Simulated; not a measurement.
**PaHg3 (TiAl3-type structure)**

Computed with an electronic-structure code (plane waves, PAW, 420 eV cutoff): PBE+U (U_eff = 3 eV on Pa 5f), scalar-relativistic, collinear spin, 6×6×6 k-mesh, Gaussian smearing of 0.05 eV. The datasets are the program's generated set soft_2.

```
Pa Hg
1.0
    -2.46714    2.46714    4.26498
     2.46714   -2.46714    4.26498
     2.46714    2.46714   -4.26498
Pa Hg
1 3
Direct
  0.00000 0.00000 0.00000
  0.50000 0.50000 0.00000
  0.75000 0.25000 0.50000
  0.25000 0.75000 0.50000
```

The structure was built from a prototype; whether the compound forms in it isn't claimed.

Starting moments: Pa 1.8 μB on each such atom, all parallel.

Two runs on this cell, alike but for how the open shells were started and searched, both converged. The ends of their outputs, energies left out:

Run A:

```
Magnetization: 1.1691 μB (37.0845 up, 35.9155 down)
Absolute magnetization: 1.2015 μB (∫|ρ↑−ρ↓|, with the PAW one-centre terms)
Per-site moments (μB) at R_I (Å): [(1.03843, 1.34517), (-0.00175, 1.34517), (0.01000, 1.34517), (0.01000, 1.34517)]
Entropy (-TS):   -0.002960 eV (-0.740 meV/atom)
Fermi energy:    15.441252 eV
--- Stress (GPa, compression-positive) ---
       -1.960975       0.000000       0.000000
        0.000000      -1.960975       0.000000
        0.000000       0.000000      -2.135680
  P = ⅓ Tr σ = -2.0192 GPa (-20.192 kbar)
--- Löwdin populations: 4 sites ---
  site symbol       q [e]    m [muB]
     0     Pa     14.4222     1.1985
     1     Hg     19.2563    -0.0075
     2     Hg     19.1870    -0.0110
     3     Hg     19.1870    -0.0110
--- Occupation matrices: 1 shell (run DFT+U table (all-electron-ortho-atomic); ε = 1.00e-3) ---
  Pa0 f_5F up     Tr n = 1.2666  λ = 0.027 0.034 0.035 0.035 0.076 0.076 0.983  [z3 1.00 (T1u 1.00) A2u(1.00) | 3× xyz 0.33 (T1u 0.66) Eu(0.67) | 2× xz2 0.35 (T2u 0.99) Eu(1.00) | z(x2-y2) 1.00 (T2u 1.00) B2u(1.00)]
  Pa0 f_5F dn     Tr n = 0.2249  λ = 0.022 0.028 0.028 0.029 0.032 0.042 0.042  [z3 1.00 (T1u 1.00) A2u(1.00) | 3× xyz 0.33 (T1u 0.66) Eu(0.67) | z(x2-y2) 1.00 (T2u 1.00) B2u(1.00) | 2× xz2 0.35 (T2u 0.99) Eu(1.00)]
```

Run B:

```
Magnetization: 2.0038 μB (37.5019 up, 35.4981 down)
Absolute magnetization: 2.0207 μB (∫|ρ↑−ρ↓|, with the PAW one-centre terms)
Per-site moments (μB) at R_I (Å): [(1.67696, 1.34517), (0.02109, 1.34517), (0.02113, 1.34517), (0.02113, 1.34517)]
Entropy (-TS):   -0.001558 eV (-0.390 meV/atom)
Fermi energy:    15.287335 eV
--- Stress (GPa, compression-positive) ---
       -0.005140       0.000000       0.000000
        0.000000      -0.005140       0.000000
        0.000000       0.000000      -0.396567
  P = ⅓ Tr σ = -0.1356 GPa (-1.356 kbar)
--- Löwdin populations: 4 sites ---
  site symbol       q [e]    m [muB]
     0     Pa     14.3460     2.0182
     1     Hg     19.2542    -0.0195
     2     Hg     19.2101    -0.0106
     3     Hg     19.2101    -0.0106
--- Occupation matrices: 1 shell (run DFT+U table (all-electron-ortho-atomic); ε = 1.12e-2) ---
  Pa0 f_5F up     Tr n = 1.8847  λ = 0.012 0.018 0.018 0.018 0.024 0.897 0.897  [5× z3 0.20 (T1u 0.60) Eu(0.40) | 2× xz2 0.36 (T2u 0.99) Eu(1.00)]
  Pa0 f_5F dn     Tr n = 0.1088  λ = 0.011 0.015 0.015 0.016 0.016 0.016 0.020  [7× z3 0.14 (T1u 0.43) Eu(0.57)]
```

(1) Which run ended in a state above the other, and by how much?

(2) How was each started, and what does that suggest?

Answers:

(1) Run A, by 13.6 meV/atom. The Hubbard penalty (U/2) Σ λ(1 − λ), summed over the shells' natural occupations, is 0.75 eV in it and 0.57 eV in the other, beside a total difference of 0.05 eV a cell: the penalty alone would part them further, and bonding wins part of it back. In the program's symmetry labels (of the site's group or the nearest higher one, in the neighbours' frame), the partly filled channel of Pa holds 1.1 in T2u in the higher state and 1.8 in T2u in the lower.

(2) The higher one: from atoms, symmetry kept, no search for lower states. The lower one: carried from the relaxation. That state was reached by 1 of 3 converged starts: carried from the relaxation. Convergence alone doesn't show that the lowest state was found, so several starts are run and the lowest energy is kept.

λ are the eigenvalues of the shell's occupation matrix; the brackets give the leading real orbital and the representation of each set, with weights.

These numbers lack spin–orbit coupling. Site moments are of spin, integrated over atomic spheres. Outside insulating oxides and halides a U of this size tends to overlocalise the f electrons and swell the cell by several per cent or more; the magnetism that it makes in a metal isn't a prediction either. The k-mesh is coarse, so small energy differences aren't converged.

The cell was relaxed in the lower state; the higher one stands under stress here and would win part of the difference back by relaxing.

Run times: 4 of the runs behind this (inputs of 4 atoms) took 11 s to 2.1 min of wall time each, on 2 threads (processor not recorded). The program was a development build.
